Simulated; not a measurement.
## Pb2ClO2: what symmetry allows forces and stress to be

```
CELL_PARAMETERS angstrom
-1.84253 1.82460 6.68128
1.84253 -1.82460 6.68128
1.84253 1.82460 -6.68128
ATOMIC_POSITIONS crystal
Pb 0.12794 0.12794 0.00000
Pb 0.82865 0.82865 0.00000
Cl 0.52802 0.52802 0.00000
O 0.75890 0.25890 0.50000
O 0.25649 0.75649 0.50000
```

The calculation used DFT PBE, scalar-relativistic, plane waves, PAW.

Cutoff 420 eV; k points 12×12×12 on the computed 5-atom cell (Γ-centred); Gaussian smearing, width 0.10 eV; no spin polarisation.

This distorted cell has space group Imm2, with 4 operations.

Question: Without a calculation: in which directions can each atom feel a force?

Answer: A force must be left unchanged by every operation that keeps its atom in place, so it lies in the space that those operations leave fixed. Atoms that the group maps onto each other feel forces of one size.
```csv
atom,site symmetry,operations at the site,equivalent to atom,allowed force (Cartesian)
Pb1,mm2,4,1,"along (0.00, 0.00, 1.00)"
Pb2,mm2,4,2,"along (0.00, 0.00, 1.00)"
Cl3,mm2,4,3,"along (0.00, 0.00, 1.00)"
O4,mm2,4,4,"along (0.00, 0.00, 1.00)"
O5,mm2,4,5,"along (0.00, 0.00, 1.00)"
```

That leaves 5 independent force components of 15, tied by 1 condition that the forces sum to zero, so 4 remain. A relaxation in this cell that keeps the symmetry moves the atoms in these directions alone.

Question: And the stress tensor?

Answer: It must be invariant under the point group, which leaves 3 independent components: yz, xz, xy vanish.

Question: Do the computed values obey this?

Answer: Yes. Forces (eV/Å):
```
Pb1  0.000  0.000  1.848
Pb2  0.000  0.000  3.626
Cl3  0.000  0.000 -0.885
O4   0.000  0.000 -2.255
O5   0.000  0.000 -2.334
```

Stress (GPa, compression positive, xx yy zz yz xz xy): 25.32 25.44 5.48 0.00 0.00 0.00. The program imposes the same operations on density, forces and stress, so this confirms the analysis and is no independent test of the calculation.

Spin–orbit coupling is left out, which can shift energies with elements as heavy as these. 

Timing: the PBE single point behind this (5 atoms in its input) took 84 s of wall time on one thread (processor not recorded). Launch command: `dft run input.yaml --threads 1 --pin off --max-ram 1331MiB --backend cpu --events-out ev --progress --plain --runs-dir out`. The program was a development build.
